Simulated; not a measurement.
Given:

Si:
```
Si
1.0
    3.82536     0.00000     0.00000
   -1.91268     3.31286     0.00000
    0.00000     0.00000     6.32383
Si
4
Direct
  0.33333   0.66667   0.06298
  0.66667   0.33333   0.93702
  0.66667   0.33333   0.56298
  0.33333   0.66667   0.43702
```

This is the PBEsol-relaxed structure. Tensor components refer to the Cartesian frame of this cell.

All from the unnamed program at the PBEsol level (PAW), unless another level is named. Estimate the Debye temperature from the elastic constants.

619 K.

Next, the elastic constants (relaxed ions, GPa)?

C11 = 185, C12 = 54.1, C13 = 38.8, C33 = 211, C44 = 47.0.

Space group P6_3/mmc. The workflow started from a Materials Project entry (that database holds measured and hypothetical structures alike); the Crystallography Open Database copy checked does not list it. It is not the phase usual at ambient conditions (space group No. 227). Symmetry was held in the PBEsol relaxation; whether a distortion lowers the energy is not shown.

Potentials: the later of the program's two PAW sets.
